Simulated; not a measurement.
## KSb₂: settings compared

Run with:

```bash
dft run input.yaml --threads 1 --pin off --max-ram 2560MiB --backend cpu --events-out ev --progress --plain --runs-dir out
```

Input:

```yaml
crystal:
  lattice:
    - [6.45434, 0.0, 0.0]
    - [0.0, 7.234244, 0.0]
    - [0.0, 0.0, 3.538003]
  atoms:
    - { symbol: K, position: [0.0, 0.0, 0.0] }
    - { symbol: K, position: [0.5, 0.5, 0.5] }
    - { symbol: Sb, position: [0.188, 0.357, 0.0] }
    - { symbol: Sb, position: [0.812, 0.643, 0.0] }
    - { symbol: Sb, position: [0.688, 0.143, 0.5] }
    - { symbol: Sb, position: [0.312, 0.857, 0.5] }
  symmetry: { tolerance: 0.0003 }
kpoints:
  mp_grid: { grid: [3, 3, 5], shift: [0, 0, 0] }
magnetization:
  spin_polarized: false
scf:
  occupations: { method: fermi_dirac, width: 0.0279 }
hamiltonian:
  pseudopotentials: { kind: paw }
  xc: pbe
basis:
  ecutwfc: 420
output:
  forces: true
  stress: true
  eigenvalues: true
```

Origin of the cell: a known structure type with other elements, at an estimated volume, so it need not be a known compound.

Output of this run (shortened):

```
Pseudopotentials: kind: paw
Pseudopotential: K, paw, valence charge 9, recommended cutoff 420 eV (normal), K.paw
Pseudopotential: Sb, paw, valence charge 15, recommended cutoff 420 eV (normal), Sb.paw
Functional definition: PBE
  exchange = pbe_x(kappa = kappa, mu = beta*pi^2/3)
  correlation = pbe_c(beta = beta)
Crystal: 6 atoms, lattice volume = 165.197 Å³
Basis set: ecut = 420 eV, 3211 PW (Γ), exchange–correlation on 90×100×48 points (8 copies of the dense FFT grid, shifted against one another)
Bands: 47, of which v1, the nominal top of the filled ones, is band 39 counted from 1 (38 counted from 0)
Symmetry: 8 space group operations
Space group: Pnnm (ITA 58), of the structure as read, at distance tolerance 1.6e-3 Å
k-points: 12 of 45
[… 4 lines left out …]
Initial density: superposition of atomic densities (neutral atoms: chi_scale 0, normalization atom), corrected by the library's trained network
Functional: x = pbe(κ = 0.804, μ = 0.219515), c = pbe(β = 0.066725)
SCF iter   1: F=—  HF=-29006.944537 eV  Δρ=2.65e-3  dr2=1.52e-2  defer=1
SCF iter   2: F=—  HF=-29006.942996 eV  Δρ=1.66e-3  dr2=6.26e-3  defer=12
SCF iter   3: F=—  HF=-29006.941903 eV  Δρ=3.10e-4  dr2=4.07e-4  defer=12
SCF iter   4: F=—  HF=-29006.941875 eV  Δρ=1.54e-4  dr2=1.03e-4  defer=12
SCF iter   5: F=—  HF=-29006.941868 eV  Δρ=4.78e-5  dr2=9.18e-6  defer=12
SCF iter   6: F=—  HF=-29006.941826 eV  Δρ=1.67e-5  dr2=9.37e-7  defer=12
SCF iter   7: F=-29006.941826 eV  HF=-29006.941826 eV  Δρ=4.27e-6  dr2=4.18e-8
SCF 1 converged in 7 iterations: F = -29006.941826 eV  dr2 = 4.18e-8
SCF converged after 7 iterations
Free energy (F): -29006.941826 eV
Harris-Foulkes:  -29006.941826 eV  (|F-HF|=7.69e-9)
Internal energy: -29006.920047 eV  (E = F + TS)
E sigma→0 (E₀):  -29006.930937 eV
Entropy (-TS):   -0.021779 eV (-3.630 meV/atom)
Fermi energy:    9.226688 eV
--- Per-component energies (eV) ---
  E_band       = -811.167903
  E_kinetic    = 1352.026142
  E_local      = -7294.044821  (includes V_loc(G=0)·N_el)
  E_nonlocal   = 1475.029120
  E_hartree    = 3204.424252
  E_xc         = -828.173702
  E_vxc        = -720.381691  (∫ρ·V_xc dr)
  E_paw        = -19863.734522  (= ΣΔE_a)
  E_vpaw       = -2032.647511  (= ΣTr[D̂ρ^β])
  E_aug_tail   = -0.000012  (compensation charges beyond the density's cutoff)
  E_ewald      = -7052.446505
  E_smearing   = -0.021779  (= −TS)
  Σ components = -29006.941826   (vs F -29006.941826, Δ=0.00e0)
--- Forces (eV/Å), atoms counted from 1 ---
  atom   1  K      0.000000     0.000000    -0.000000
  atom   2  K      0.000000     0.000000    -0.000000
  atom   3  Sb    -2.468489     0.964340    -0.000000
  atom   4  Sb     2.468489    -0.964340     0.000000
  atom   5  Sb    -2.468489    -0.964340    -0.000000
  atom   6  Sb     2.468489     0.964340     0.000000
  max |Σ_I F_I| component: 3.47e-18 eV/Å
--- Stress (GPa, compression-positive) ---
       16.659612      -0.000000       0.000000
       -0.000000      16.034501      -0.000000
        0.000000      -0.000000       7.271148
  P = ⅓ Tr σ = 13.3218 GPa (133.218 kbar)
```

The same input was run again with these changes:

1. `scf.initial_density.chi_scale` default → 0.3; `basis.ecutrho_ratio` default → 6; `scf.n_extra_bands` default → 32
2. `scf.occupations.method` fermi_dirac → cold; `scf.occupations.width` 0.0279 → 0.3
3. `basis.ecutwfc` 420 → "600 eV"
4. `basis.xc_grid` default → 1

```
 run        end  SCF iterations  P (GPa)  max force component (eV/Å)  moment (μB)  ΔE(σ→0) (meV/atom)
base  converged               7    13.32                       2.468            –                   0
   1  converged              10    13.32                       2.468            –                0.00
   2  converged               7    13.27                       2.434            –               -3.84
   3  converged               7    13.32                       2.469            –               -0.93
   4  converged               7    13.32                       2.468            –                0.00
```

Energies are compared only where functional, datasets, charge and starting cell are the same.

Not properties of the system: run 2 (too coarse or loose: `scf.occupations.width` = 0.3).

Caveats of the base run: no spin-orbit coupling, though heavy elements are present; the k mesh is coarse if the cell is a metal.

Run 2: wide smearing.

The base run took 2 s on 1 thread of AMD EPYC 9R45 96-Core Processor (Zen 5) (shared host), peak memory 0.47 GiB, from the program's own first density.
